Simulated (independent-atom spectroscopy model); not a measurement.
X-ray reflectivity of Au / InP

Model calculation of the specular X-ray reflectivity by Parratt recursion with Névot-Croce roughness and Henke factors; no beam divergence or background; θ is the grazing angle of incidence, not 2θ. Photon energy 8047.8 eV; layers from the top.

```
layer  density (g/cm³)  thickness (nm)  roughness of its top (nm)
   Au            19.16            9.85                       0.99
  InP             4.81       substrate                       0.24
```

| θ (°) | log₁₀ R |
| --- | --- |
| 0.1 | -0.02 |
| 0.15 | -0.03 |
| 0.2 | -0.04 |
| 0.25 | -0.05 |
| 0.3 | -0.07 |
| 0.35 | -0.09 |
| 0.4 | -0.11 |
| 0.45 | -0.15 |
| 0.5 | -0.22 |
| 0.55 | -0.35 |
| 0.6 | -0.61 |
| 0.65 | -1.15 |
| 0.7 | -2.24 |
| 0.75 | -2.00 |
| 0.8 | -1.66 |
| 0.85 | -1.65 |
| 0.9 | -1.83 |
| 0.95 | -2.18 |
| 1 | -2.80 |
| 1.05 | -3.79 |
| 1.1 | -3.10 |
| 1.15 | -2.75 |
| 1.2 | -2.66 |
| 1.25 | -2.71 |
| 1.3 | -2.88 |
| 1.35 | -3.13 |
| 1.4 | -3.43 |
| 1.45 | -3.59 |
| 1.5 | -3.54 |
| 1.55 | -3.46 |
| 1.6 | -3.43 |
| 1.65 | -3.46 |
| 1.7 | -3.55 |
| 1.75 | -3.67 |
| 1.8 | -3.79 |
| 1.85 | -3.88 |
| 1.9 | -3.92 |
| 1.95 | -3.94 |
| 2 | -3.97 |
| 2.05 | -4.00 |
| 2.1 | -4.06 |
| 2.15 | -4.12 |
| 2.2 | -4.18 |
| 2.25 | -4.24 |
| 2.3 | -4.29 |
| 2.35 | -4.34 |
| 2.4 | -4.38 |
| 2.45 | -4.42 |
| 2.5 | -4.47 |
| 2.55 | -4.52 |
| 2.6 | -4.57 |
| 2.65 | -4.61 |
| 2.7 | -4.66 |
| 2.75 | -4.70 |
| 2.8 | -4.75 |
| 2.85 | -4.79 |
| 2.9 | -4.84 |
| 2.95 | -4.88 |
| 3 | -4.92 |
| 3.05 | -4.97 |

The reflectivity stays below one half from 0.55° on. Away from its ends the grid shows 3 minima deeper than 0.02 in log₁₀ R, and log₁₀ R is -5.0 at 3.05°.
